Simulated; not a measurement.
A starting guess for TeMo:

```
CELL_PARAMETERS angstrom
      4.89319     0.00000     0.00000
      0.00000     3.23885     0.00000
      0.00000     0.00000     4.99485
ATOMIC_POSITIONS crystal
  Mo 0.25000 0.00000 0.81200
  Mo 0.75000 0.00000 0.18800
  Te 0.25000 0.50000 0.31300
  Te 0.75000 0.50000 0.68700
```

**Question.** What pressure and largest force component does plane-wave PAW PBEsol find here?

**Answer.** -10.1 GPa and 2.12 eV/Å.

**Question.** Cell and atoms are relaxed under the start's symmetry. What changes?

**Answer.** The volume shrinks by 9.6 % and the energy changes by -306 meV/atom; space group Pm-3m (from Pmma). Structure at the end of this first relaxation, on a coarse k-mesh:
```
CELL_PARAMETERS angstrom
      4.66147     0.00000     0.00000
      0.00000     3.29371     0.00000
      0.00000     0.00000     4.66067
ATOMIC_POSITIONS crystal
  Mo 0.25000 0.00000 0.74997
  Mo 0.75000 0.00000 0.25003
  Te 0.25000 0.50000 0.24999
  Te 0.75000 0.50000 0.75001
```

The start of the workflow was typed in or built on a structure type; neither database checked (COD, Materials Project) lists it. Whether it is the stable phase at ambient conditions was not checked. The cell was relaxed with PBEsol under the symmetry of its start; whether a distortion lowers the energy is not shown. The run is not spin-polarised. Its formation energy is positive at this level, so the cell may be metastable or incomplete. Scalar-relativistic: spin–orbit coupling is off unless named, which matters more the heavier the elements.

Potentials: the later of the program's two PAW sets.
